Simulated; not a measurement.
MoN₄Si₂:
```yaml
crystal:
  lattice:
    - [2.90957, 0.00000, 0.00000]
    - [-1.45478, 2.51976, 0.00000]
    - [0.00000, 0.00000, 40.00000]
  atoms:
    - { symbol: N, position: [0.33333, 0.66667, 0.41244] }
    - { symbol: Si, position: [0.66667, 0.33333, 0.42515] }
    - { symbol: N, position: [0.66667, 0.33333, 0.46885] }
    - { symbol: Mo, position: [0.00000, 0.00000, 0.50000] }
    - { symbol: N, position: [0.66667, 0.33333, 0.53115] }
    - { symbol: Si, position: [0.66667, 0.33333, 0.57485] }
    - { symbol: N, position: [0.33333, 0.66667, 0.58756] }
```
The layer is periodic in x and y and isolated along z.

Relaxed with PBE. Special points in fractions of this cell's reciprocal vectors: Γ (0.000, 0.000, 0.000); M (0.500, 0.000, 0.000); K (0.333, 0.333, 0.000).

Q: List the band energies nearest the valence-band maximum at these points for PBE with spin–orbit coupling in a plane-wave PAW code.

A: In eV from the valence-band maximum; about four levels below and three above (degenerate sets whole), none deeper than 8.9 eV; points with the same levels are listed once.

| k | below | above |
|---|---|---|
| Γ | -2.31 -2.31 0.00 0.00 | 2.73 2.73 2.82 2.82 |
| M | -1.90 -1.90 -1.00 -1.00 | 2.40 2.40 2.86 2.86 |
| K | -2.22 -2.19 -0.38 -0.25 | 1.72 1.73 3.91 |

Space group P-6m2 (MA2Z4 (prismatic core, outer Z over the empty site)-type). The layer was typed in or built on a layer type; whether it exists free-standing was not checked. The PBE relaxation kept the symmetry of its start; its stability against distortions is not shown here. The run is not spin-polarised.

Potentials: the later of the program's two PAW sets.
